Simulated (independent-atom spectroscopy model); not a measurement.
Calculated thin-foil intensities (RBEB ionisation, xraylib yields and rates) for an ideal detector. Only a fixed set of main lines is modelled (Kα, Kβ; from Sc Lℓ, Lη, Lα, Lβ1-4,6,15, Lγ1-3; from Gd Mα and Mβ, which are rough), and Siegbahn partners within 80 eV are merged at their weighted mean. Lines under 0.5 % are left out. Conditions: 80 keV beam, spectrum up to 40 keV.

**Question.** Every element of the compound shows at least one peak. Which elements are present, and in what ratio?

```csv
energy (keV),relative intensity
0.183,6.2
1.792,3.9
1.876,1.4
2.042,100.0
2.124,41.2
2.171,0.63
2.196,6.5
2.219,1.2
2.304,0.51
2.503,0.95
3.045,2.0
3.272,0.64
3.443,52.9
3.663,22.3
3.734,9.2
3.905,6.3
4.132,2.7
4.376,1.8
15.691,12.5
15.775,24.0
17.662,6.0
17.969,0.85
25.044,3.2
25.271,5.9
28.471,1.7
```

In this model the signal per atom, relative to the largest, is 0.310 for the peak at 0.183, 1.00 for the peak at 2.042, 0.882 for the peak at 3.443.

**Answer.** Zr₅Sn₃B. Assignments: 0.183 B Kα1,2, 1.792 Zr Lℓ, 1.876 Zr Lη, 2.042 Zr Lα1,2, 2.124 Zr Lβ1, 2.171 Zr Lβ6, 2.196 Zr Lβ3,4, 2.219 Zr Lβ2,15, 2.304 Zr Lγ1, 2.503 Zr Lγ2,3, 3.045 Sn Lℓ, 3.272 Sn Lη, 3.443 Sn Lα1,2, 3.663 Sn Lβ1, 3.734 Sn Lβ3,4, 3.905 Sn Lβ2,15, 4.132 Sn Lγ1, 4.376 Sn Lγ2,3, 15.691 Zr Kα2, 15.775 Zr Kα1, 17.662 Zr Kβ1,3, 17.969 Zr Kβ2, 25.044 Sn Kα2, 25.271 Sn Kα1, 28.471 Sn Kβ1,3. Intensity over signal per atom gives B 6.2/0.310 ≈ 20, Zr 100.0/1.00 ≈ 100, Sn 52.9/0.882 ≈ 60, in the ratio 1 : 5 : 3.
